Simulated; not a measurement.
Infrared lines of transverse zone-centre modes from LDA in a plane-wave PAW code:

ω (cm⁻¹): 224 (m), 224 (m), 281 (w), 281 (w), 460 (vs), 597 (s), 597 (s)

### Question
Which of these materials gives this?
A. SnO2, rutile
B. RbBr, rock salt
C. Cs2AgBiBr6, Fm-3m (Bi on 4a, Ag on 4b, Cs on 8c, Br on 24e)

### Answer
A, SnO2, rutile

Space group P4_2/mnm (rutile). The cell was relaxed with LDA under the symmetry of its start; of distortions, only those at the zone centre were tested. Scalar-relativistic: spin–orbit coupling is off unless named, which matters more the heavier the elements.

Potentials: the later of the program's two PAW sets.
